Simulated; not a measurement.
Si3N4 in space group Fd-3m (No. 227; Si on 16c, Si on 8b, N on 32e) at seven volumes, plane-wave PAW LDA, atoms relaxed at each in a fixed cubic cell. One row is withheld.

```json
[
 {"V (Å³/atom)": "7.393", "P (GPa)": "36.72", "gap on the k-mesh (eV)": "3.74"},
 {"V (Å³/atom)": "7.637", "P (GPa)": "?", "gap on the k-mesh (eV)": "?"},
 {"V (Å³/atom)": "7.881", "P (GPa)": "10.42", "gap on the k-mesh (eV)": "3.48"},
 {"V (Å³/atom)": "8.125", "P (GPa)": "-0.02", "gap on the k-mesh (eV)": "3.36"},
 {"V (Å³/atom)": "8.368", "P (GPa)": "-8.97", "gap on the k-mesh (eV)": "3.25"},
 {"V (Å³/atom)": "8.612", "P (GPa)": "-16.64", "gap on the k-mesh (eV)": "3.14"},
 {"V (Å³/atom)": "8.856", "P (GPa)": "-23.21", "gap on the k-mesh (eV)": "3.03"}
]
```

### Question
Fit the shown pressures and predict the withheld one.

### Answer
P = (3/2)B₀(x^(7/2) − x^(5/2))[1 + (3/4)(B′ − 4)(x − 1)] with x = (V₀/V)^(2/3). Least squares on the six rows gives V₀ = 8.124 Å³/atom, B₀ = 321 GPa, B′ = 4.08. At V = 7.637, x = 1.0421 and P = 22.51 GPa. The run itself gave 22.57 GPa.

### Question
Do the same for the gap.

### Answer
A parabola in y = ln(V/V₀) gives E_g = 3.36 + (-3.9)y + (1)y² eV; at y = -0.0618 that is 3.61 eV. The run gave 3.61 eV.

The cell was relaxed with LDA under the symmetry of its start; phonons on a q-mesh show no instability.

Potentials: the later of the program's two PAW sets.
